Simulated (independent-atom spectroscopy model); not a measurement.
k-ratios are calculated against notional pure-element standards by Monte Carlo with 8000 tracks; absorption is included, secondary fluorescence is not, and H to Be give no line.

Task: At 15 keV and take-off angle 40° a compound of density 5.365 g/cm³ gives the k-ratios Y Lα 0.399, Al Kα 0.111, Ni Kα 0.347. It holds only these elements. What is its simplest formula?

Result: The composition follows by iterating the matrix correction: YAlNi, with mass fractions Y 50.9 %, Al 15.5 %, Ni 33.6 %. The matrix corrections, mass fraction over k-ratio, are Y 1.28, Al 1.39, Ni 0.97; the escaping fractions of the generated X-rays are Y 0.69, Al 0.58, Ni 0.98.

Run: 0.79 s of CPU time on 1 thread of Intel(R) Xeon(R) Processor @ 2.60GHz (shared host), peak memory 0.87 GiB. The time includes the standards where they had not yet been cached.
